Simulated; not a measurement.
Input file of a DFT run on MgPa3 with the program:

```yaml
crystal:
  lattice:
    - [-2.2543628484, 2.2543628484, 4.5089735327]
    - [2.2543628484, -2.2543628484, 4.5089735327]
    - [2.2543628484, 2.2543628484, -4.5089735327]
  atoms:
    - { symbol: Mg, position: [0.0, 0.0, 0.0] }
    - { symbol: Pa, position: [0.5, 0.5, 0.0], spin: 0.05 }
    - { symbol: Pa, position: [0.75, 0.25, 0.5], spin: 0.05 }
    - { symbol: Pa, position: [0.25, 0.75, 0.5], spin: 0.05 }
basis:
  ecutwfc: 420
  ecutrho_ratio: 4
kpoints:
  mp_grid: { grid: [6, 6, 6] }
hamiltonian:
  xc: pbesol
scf:
  occupations: { method: gaussian, width: 0.05 }
output:
  forces: true
  stress: true
  eigenvalues: true
  populations: true
magnetization:
  spin_polarized: true
relax:
  f_tol: 0.01
  max_steps: 40
  cell: { stress_tol: 0.1, fix: [volume] }
```

Launched as:
```sh
dft run input.yaml --threads 4 --pin off --max-ram 4096MiB --backend cpu --events-out ev --progress --plain --runs-dir out
```

The chain of runs began from a structure of the Materials Project database, expanded in volume; all values here are this work's own. Such entries can be computed or ordered models and not known phases.

Task: Before reading the output: what should come out?

Result: Energy lowered by 0.0 meV/atom, pressure -0.1 GPa, gap on the mesh zero (metallic), no spin moment left (PBEsol, scalar-relativistic).

Output, machine lines left out:

```
band count auto-derived: 51 (N_el = 49.0; filled up to band 25; 30 by the electrons, moments and atoms)
Pseudopotentials: kind: paw
Pseudopotential: Mg, paw, valence charge 10, recommended cutoff 420 eV (normal), Mg.paw
Pseudopotential: Pa, paw, valence charge 13, recommended cutoff 420 eV (normal), Pa.paw
Crystal: 4 atoms, lattice volume = 91.661 Å³
Basis set: ecut = 420 eV, 1791 PW (Γ), exchange–correlation on 80×80×80 points (8 copies of the dense FFT grid, shifted against one another)
Bands: 51, of which v1, the nominal top of the filled ones, is band 25 counted from 1 (24 counted from 0)
Symmetry: 16 space group operations
Space group: I4/mmm (ITA 139), of the structure as read, at distance tolerance 4.5e-5 Å
Magnetic group: BNS 139.531 (UNI 1191), of the structure as read, at distance tolerance 4.5e-5 Å
k-points: 30 of 216
Initial density: superposition of atomic densities (chi_scale 0.1, normalization cell)
Starting moments: Σ|m| = 0.15 μB on 3 of 4 sites
Initial wavefunctions: pseudopotential atomic-orbital guess
Functional: x = pbesol(κ = 0.804, μ = 0.12346), c = pbesol(β = 0.046)
```

SCF trace (energy estimate counted from the last row; the run made several SCF loops, for ionic steps, more bands or searches for a lower state, numbered loop.iteration):
```tsv
iteration	ΔE (eV)	density residual (eV)	M (μB)
1.1	-1.716	3.48e0	0.658
1.2	-0.928	1.97e0	0.576
1.3	0.108	5.85e-2	0.233
1.4	0.042	2.17e-2	0.107
1.5	2.8e-03	3.00e-3	0.021
1.6	1.4e-04	3.57e-5	0.000
1.7	1.3e-04	3.69e-6	0.001
1.8	1.3e-04	3.48e-7	0.000
1.9	1.3e-04	7.07e-8	0.000
1.10	1.3e-04	4.44e-8	0.000
1.11	1.3e-04	3.63e-8	0.000
2.1	-1.0e-05	7.83e-5	0.000
2.2	-5.0e-06	1.81e-5	0.000
…	…	…	…
3.2	0.000	9.28e-10	0.000
3.3	0.000	6.04e-11	0.000
3.4	0.000	1.60e-11	0.000
3.5	0.000	3.38e-11	0.000
```

```
SCF converged after 5 iterations
Magnetization: 0.0000 μB (24.5000 up, 24.5000 down)
Absolute magnetization: 0.0000 μB (∫|ρ↑−ρ↓|, with the PAW one-centre terms)
Per-site moments (μB) at R_I (Å): [(0.00000, 1.31417), (0.00000, 1.31417), (0.00000, 1.31417), (0.00000, 1.31417)]
Free energy (F): -42311.864648 eV
E sigma→0 (E₀):  -42311.859160 eV
Entropy (-TS):   -0.010977 eV (-2.744 meV/atom)
Fermi energy:    17.755547 eV
--- Forces (eV/Å), atoms counted from 1 ---
  atom   1  Mg     0.00000000     0.00000000     0.00000000
  atom   2  Pa     0.00000000     0.00000000     0.00000000
  atom   3  Pa     0.00000000     0.00000000     0.00000000
  atom   4  Pa     0.00000000     0.00000000     0.00000000
--- Stress (GPa, compression-positive) ---
       -0.110121       0.000000       0.000000
        0.000000      -0.110121       0.000000
        0.000000       0.000000       0.018067
  P = ⅓ Tr σ = -0.0674 GPa (-0.674 kbar)
--- Band table (eV; the first three rows and the last of 60) ---
  k-point 0 ↑: bands = ["-56.6250", "-24.1367", "-23.5772", "-23.5762", "-23.5762", "-23.5243", "-23.4877", "-2.0155", "-1.4837", "-1.4837", "-0.6456", "-0.6456", "-0.1796", "0.9891", "0.9891", "1.0445", "12.2017", "14.3996", "15.0876", "15.5774", "17.0016", "17.0016", "17.4853", "17.7883", "17.8111", "18.0018", "18.0018", "18.1465", "18.4824", "18.5380", "18.5380", "18.8362", "18.8362", "19.2382", "19.2382", "19.7252", "19.8456", "19.9268", "19.9835", "20.0129", "20.0129", "20.2468", "20.2468", "20.3335", "20.3335", "20.4586", "21.4661", "23.4832", "23.7120", "23.8541", "23.8541"]
  k-point 1 ↑: bands = ["-56.6250", "-24.0689", "-23.5772", "-23.5770", "-23.5763", "-23.5753", "-23.5069", "-2.1521", "-1.3226", "-1.1273", "-0.9453", "-0.7511", "0.2528", "0.2762", "1.0023", "1.0791", "13.0381", "14.9237", "15.4248", "15.6052", "16.6860", "17.0563", "17.3039", "17.8126", "17.9496", "18.1060", "18.2208", "18.2250", "18.3932", "18.6155", "18.6738", "18.7356", "19.0566", "19.1216", "19.2117", "19.5760", "19.7068", "19.8007", "19.9606", "19.9662", "20.0145", "20.1654", "20.2061", "20.2911", "20.3987", "20.6026", "22.0333", "22.1050", "23.1188", "23.4329", "23.7913"]
  k-point 2 ↑: bands = ["-56.6250", "-23.9037", "-23.6799", "-23.5776", "-23.5772", "-23.5765", "-23.5691", "-2.4345", "-1.6271", "-1.3867", "-0.8336", "-0.4249", "0.2933", "0.7268", "0.7418", "1.1827", "14.0165", "15.0160", "15.8891", "16.1755", "16.5787", "17.2644", "17.3163", "17.7839", "17.9581", "18.1095", "18.2078", "18.3819", "18.3859", "18.6108", "18.7628", "18.7908", "18.9802", "19.3875", "19.3943", "19.4247", "19.6848", "19.7820", "19.7912", "20.0139", "20.0192", "20.0849", "20.2415", "20.3855", "20.5146", "21.0517", "21.3189", "21.3773", "22.3429", "23.0318", "23.3554"]
  k-point 29 ↓: bands = ["-56.6250", "-23.9554", "-23.6951", "-23.5763", "-23.5763", "-23.5661", "-23.5272", "-1.9803", "-1.9803", "-0.8727", "-0.4929", "-0.0129", "0.2562", "0.2562", "0.7250", "0.7250", "13.2982", "14.9573", "15.3326", "15.6839", "15.6839", "15.9172", "16.1420", "17.0835", "17.6462", "17.8095", "17.8992", "17.8992", "18.7217", "18.7217", "18.9524", "18.9524", "19.0723", "19.2142", "19.2467", "19.2467", "19.4922", "19.5669", "19.5669", "19.6037", "19.6037", "19.7198", "19.9352", "19.9370", "21.2662", "21.5656", "22.4109", "22.4109", "23.4491", "24.9506", "24.9506"]
--- Relaxed structure (2 steps of the walk, 2 accepted, 1 SCFs on fresh bases) ---
  F+E_penalty+E_count = -42311.86464834 eV   max|allowed force component| = 2.602e-17 eV/Å   (the final SCF, on the basis selected at the relaxed cell)
  cell:  # Å, volume = 91.6612 Å³
    - [-2.25773, 2.25773, 4.49552]
    - [2.25773, -2.25773, 4.49552]
    - [2.25773, 2.25773, -4.49552]
  atoms:
    - { symbol: Mg, position: [0.00000, 0.00000, 0.00000] }
    - { symbol: Pa, position: [0.5, 0.5, 0.00000] }
    - { symbol: Pa, position: [0.75, 0.25000, 0.50000] }
    - { symbol: Pa, position: [0.25000, 0.75, 0.50000] }
--- Löwdin populations: 4 sites ---
  site symbol       q [e]    m [muB]
     0     Mg      8.4992     0.0000
     1     Pa     13.4580     0.0000
     2     Pa     13.4664     0.0000
     3     Pa     13.4664     0.0000
```

It took of the order of 120 core-seconds on a shared host.

Total energies depend on the potentials used, so only differences within one code and one set of settings carry meaning.

These numbers lack spin–orbit coupling. The starting moments died out; a magnetic state reached from other starts isn't excluded. The k-mesh is coarse, so small energy differences aren't converged.
